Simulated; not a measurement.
The relaxed structure here is a generated cell of Si2Mo: the first start was made by placing the elements on the sites of a structure type, and the end was not matched to a known phase here, so it may be hypothetical. Known forms of Si2Mo include space group No. 139.

A relaxed structure of Si₂Mo. The numbers are results of PBEsol (plane waves to 420 eV, PAW, scalar-relativistic), not measurements.

```cif
data_Mo2Si4
_chemical_formula_sum 'Si4 Mo2'
_space_group_name_H-M_alt 'P 1'
_space_group_IT_number 1
_cell_length_a 6.63011
_cell_length_b 6.63011
_cell_length_c 3.26354
_cell_angle_alpha 90.000
_cell_angle_beta 90.000
_cell_angle_gamma 145.306
loop_
_space_group_symop_operation_xyz
  'x, y, z'
loop_
_atom_site_label
_atom_site_type_symbol
_atom_site_fract_x
_atom_site_fract_y
_atom_site_fract_z
_atom_site_occupancy
Si1 Si 0.92876 0.07124 0.75000 1
Si2 Si 0.07124 0.92876 0.25000 1
Si3 Si 0.23878 0.76122 0.75000 1
Si4 Si 0.76122 0.23878 0.25000 1
Mo1 Mo 0.60601 0.39399 0.75000 1
Mo2 Mo 0.39399 0.60601 0.25000 1
```

**Question.** Find the space group and the Wyckoff positions (tolerance 0.01 Å).

**Answer.** Space group Cmcm (No. 63); a = 3.9536 Å, b = 12.6571 Å, c = 3.2635 Å, α = β = γ = 90.00°

```json
[
 {"atom": "Si", "site": "4c", "symmetry": "m2m", "x": "0.0000", "y": "0.0712", "z": "0.2500"},
 {"atom": "Si", "site": "4c", "symmetry": "m2m", "x": "0.0000", "y": "0.2388", "z": "0.7500"},
 {"atom": "Mo", "site": "4c", "symmetry": "m2m", "x": "0.0000", "y": "0.3940", "z": "0.2500"}
]
```

This is the AFLOW prototype A2B_oC12_63_2c_c (C49, as in ZrSi2).

**Question.** Give the shortest distances between elements (the closest pairs, up to four, under 3.6 Å).

**Answer.** Si–Si 2.43 Å; Mo–Si 2.55 Å; Mo–Mo 3.14 Å.

```json
{
  "volume_per_atom": "13.61 Å³",
  "band_gap": "zero (metallic)",
  "Density of states at the Fermi level": "about 0.49 states/eV/atom (0.05 eV Fermi–Dirac broadening, 12×12×14 k-mesh)"
}
```

No spin polarisation in the result.

The run could not lose the symmetry of its start: the end is stationary, and may be a saddle point rather than a minimum.
